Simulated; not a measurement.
# From formation energies to a reaction energy: BiAs4Se

Computed with DFT PBE, scalar-relativistic, plane waves, PAW. Settings: cutoff 420 eV, Γ-centred meshes spaced at most about 0.3 Å⁻¹, and about 0.25 Å⁻¹ or finer for metals (2π included), Gaussian smearing. No spin polarisation.

Formation energies are uncorrected and refer to the elements' standard structures at the same level.

Temperature and zero-point effects are left out. Weakly bound directions are ill-defined at this level, which has no dispersion term (Bi2Se3 R-3m). Spin–orbit coupling, which can matter for Bi, is left out. In BiAs4Se P-6m2 an odd number of electrons in the primitive cell allows no gap without spin; a larger cell or a magnetic state could open one. The reference forms of As and Se are held partly by dispersion forces, which this level lacks.

A trial structure of BiAs4Se (reached from: HoCo4Cu type (P-6m2); relaxed: space group P-6m2 (No. 187), a = 5.604 Å, c = 5.363 Å) has a formation energy of 0.328 eV/atom. It holds As–As units of three or more atoms (shortest 2.45 Å). At its composition the lowest mixture among the elements and 12 reference phases computed alike (others may be missing) consists of these:

```json
{"phase": "Bi (solid)", "source": "element", "ΔE_f (eV/atom)": "0.000"}
{"phase": "As (solid)", "source": "element", "ΔE_f (eV/atom)": "-0.001"}
{"phase": "Bi2Se3 (R-3m)", "source": "Materials Project", "ΔE_f (eV/atom)": "-0.392"}
```

The lowest database cell of As (-0.001) lies slightly below the reference, hence the non-zero entry.

Problem. Write the balanced decomposition and find its energy per atom, per formula unit and per mole of formula units.

Solution. Balancing Bi, As and Se gives 3 BiAs4Se → Bi + 12 As + Bi2Se3. The left side holds 18 atoms, and the products take 1/18 (Bi), 12/18 (As) and 5/18 (Bi2Se3) of them. The mixture therefore lies at 1/18 × (0.000) + 12/18 × (-0.001) + 5/18 × (-0.392) = -0.110 eV/atom. The reaction energy is -0.110 − (0.328) = -0.438 eV/atom. Times 6 atoms that is -2.628 eV per BiAs4Se, and times 96.485 it is -254 kJ per mole of BiAs4Se. Decomposition is downhill, so the trial structure is unstable against this mixture.
